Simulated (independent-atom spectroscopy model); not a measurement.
Model calculation of the refractive index n = 1 − δ + i β from Henke atomic scattering factors, independent atoms; the tables cover 30 eV to 30 keV.

The intended calculation: Li₃Cr₃NiO₈, density 4.192 g/cm³, photon energy 17479.3 eV.

Q: This was typed. What does the program do?

```yaml
formula: Li3Cr3NiO8
density: 4.192   # g/cm3
photon_energy: 12   # eV
```

A: It refuses the input: photon energy outside the tables. The typed 12 eV is below 30 eV. The sound input gives δ = 2.733e-06 and β = 4.722e-08.
